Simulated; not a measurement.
One crystal and one scan (frozen-phonon scan) at two levels, PBE (plane waves to 420 eV, PAW, scalar-relativistic) and PBEsol (plane waves to 420 eV, PAW, scalar-relativistic), each from its own relaxed cell and on its own mesh.

The crystal is hypothetical Te (diamond); a phonon pattern at Γ is frozen into a 2-atom cell, Q being the largest atomic displacement.

Spin-orbit coupling is left out, though Te is heavy. Te was placed on the diamond prototype; in this space group it isn't among the measured cells at hand, so it is a hypothetical phase, unless it forms under other conditions. Te was relaxed with its symmetry unable to fall. With partly filled bands, energies and forces of such displacements shift with the k mesh and the smearing.

| quantity | run 1 | run 2 |
|---|---|---|
| Lattice constant a (Å) | 7.061 | 7.185 |
| Depth of the well (meV/cell; rough, from a smooth fit that is shallower than the lowest computed points) | 200 | 230 |

Task: Which run is which level?

Result: Run 2 is PBE, run 1 is PBEsol. PBE gives the higher value for: lattice constant a; depth of the well. Both give the same shape of the curve: a double well: the undisplaced structure is a maximum between two minima. Neither level is exact. The lattice constants show how much the result hangs on the functional; the difference in depth is rough, as the fit's own error is of similar size.

(For displaced atoms, the force is minus the slope of the energy, and its curvature is a force constant, which sets phonon frequencies.)
